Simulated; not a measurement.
Q: NaCuO2 in space group C2/m (No. 12; Na on 2c, Cu on 2a, O on 4i) is relaxed with PBE (plane waves, PAW). What lattice parameters of the conventional cell result?

A: a = 6.664 Å, b = 2.771 Å, c = 6.122 Å, β = 120.3°.

Q: Give the free coordinates with the occupied sites.

A: In one choice of origin and axes:

```json
[
 {"atom": "Na", "site": "2c", "symmetry": "2/m", "x": "0.5000", "y": "0.5000", "z": "0.5000"},
 {"atom": "Cu", "site": "2a", "symmetry": "2/m", "x": "0.0000", "y": "0.0000", "z": "0.0000"},
 {"atom": "O", "site": "4i", "symmetry": "m", "x": "0.0796", "y": "0.5000", "z": "0.2297"}
]
```

Q: Is it a metal or does it have a gap at this level?

A: A gap of 0.48 eV, indirect.

The workflow started from a Materials Project entry (that database holds measured and hypothetical structures alike); the Crystallography Open Database files this formula in space group No. 12, but the cells were not matched. Its standing as an ambient phase is unchecked. Symmetry was held in the PBE relaxation; whether a distortion lowers the energy is not shown. No spin polarisation was allowed. No Hubbard U is applied.

Potentials: the later of the program's two PAW sets.
